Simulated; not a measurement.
Ga2Se3:
Space group Cc (No. 9); a = 6.650 Å, b = 11.650 Å, c = 6.637 Å, α = 90.00°, β = 108.85°, γ = 90.00°

```tsv
atom	site	symmetry	x	y	z
Ga	4a	1	0.4697	0.7486	0.4950
Ga	4a	1	0.4999	0.0857	0.4988
Se	4a	1	0.3289	0.0779	0.1108
Se	4a	1	0.3714	0.4176	0.1418
Se	4a	1	0.3598	0.7371	0.1060
```
(The calculation used a cell of 10 atoms; values per cell refer to that cell.)

Relaxed at zero pressure with DFT-PBEsol with PAW potentials.

Problem. The volume is lowered by 3 % and shape and atoms relax at that volume. What pressure results, and how do the axes share the change?

Solution. 1.1 GPa; a -0.9 %, b -1.3 %, c -0.8 %; the energy rises by 2 meV/atom.

Problem. The gap sampled on the k-mesh is 1.08 eV before. And after?

Solution. 1.10 eV.

Problem. Give the new structure.

Solution. 
Space group Cc (No. 9); a = 6.589 Å, b = 11.502 Å, c = 6.584 Å, α = γ = 90.00°, β = 108.90°

| atom | site | symmetry | x | y | z |
|---|---|---|---|---|---|
| Ga | 4a | 1 | 0.4705 | 0.7478 | 0.4950 |
| Ga | 4a | 1 | 0.4997 | 0.0857 | 0.4990 |
| Se | 4a | 1 | 0.3243 | 0.0783 | 0.1098 |
| Se | 4a | 1 | 0.3736 | 0.4204 | 0.1437 |
| Se | 4a | 1 | 0.3617 | 0.7342 | 0.1049 |

The phase is kept; no other phase was compared at this pressure.

The first step of the workflow began from a Materials Project structure, measured or hypothetical; the Crystallography Open Database files this formula in space group No. 9, but the cells were not matched. Its standing as an ambient phase is unchecked. The cell was relaxed with PBEsol under the symmetry of its start; whether a distortion lowers the energy is not shown. Spin–orbit coupling is left out wherever it is not named.

Potentials: the later of the program's two PAW sets.
